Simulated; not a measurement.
Relaxed ZrN (rock salt):

```yaml
crystal:
  lattice:
    - [0.00000, 2.29325, 2.29325]
    - [2.29325, 0.00000, 2.29325]
    - [2.29325, 2.29325, 0.00000]
  atoms:
    - { symbol: N, position: [0.00000, 0.00000, 0.00000] }
    - { symbol: Zr, position: [0.50000, 0.50000, 0.50000] }
```

In each cell atom 1 (N, nearest neighbour Zr at 2.293 Å; its periodic images, 3.2 Å or more away, move with it) moves by s·(0.707, 0.707, 0.000) (along Cartesian [110]), the rest being held.

Computed with r2SCAN (plane waves to 500 eV, PAW, scalar-relativistic). k mesh 14×14×14 (Γ-centred), Fermi-Dirac smearing 0.05 eV. The energy includes the smearing's −TS. Stress and pressure are positive under compression. With partly filled bands, energies and forces of such displacements shift with the k mesh and the smearing. F∥ is the force on the atom along that direction. The PAW data are the program's earlier set. ZrN is run without spin polarisation. ZrN was relaxed with its symmetry unable to fall. ΔE is measured from the undisplaced structure.

```
s (Å)   ΔE (meV/cell)  P (GPa)  F∥ (eV/Å)
------  -------------  -------  ---------
-0.230            273      6.0      2.374
-0.184            175      3.9      1.885
-0.138             99      2.2      1.420
-0.092             44      1.0      0.956
-0.046             11      0.3      0.484
0.000               0      0.0      0.000
0.046              11      0.3     -0.484
0.092              44      1.0     -0.956
0.138              99      2.2     -1.420
0.184             175      3.9     -1.885
0.230             273      6.0     -2.374
```

Summary:

The energy at s = 0.230 Å is 273 meV/cell and the force along the line at s = -0.230 Å is 2.37 eV/Å. The force constant k = d²E/ds² at s = 0 (finite differences) is 10.6 eV/Å². The zone-centre optical wavenumber from k is 486 cm⁻¹. Symmetry of the curve: even: the same for both signs. Shape of the curve: a single well with its minimum at or next to zero displacement. Harmonic estimate at the end of the scan: ½ks² = 279 meV/cell against the computed 273 meV/cell, so the well is close to harmonic there.

The 11 points together took very roughly 4 core-minutes.

(A displaced cell: forces are minus the slopes of the energy, force constants its curvatures, and phonons follow from these.)
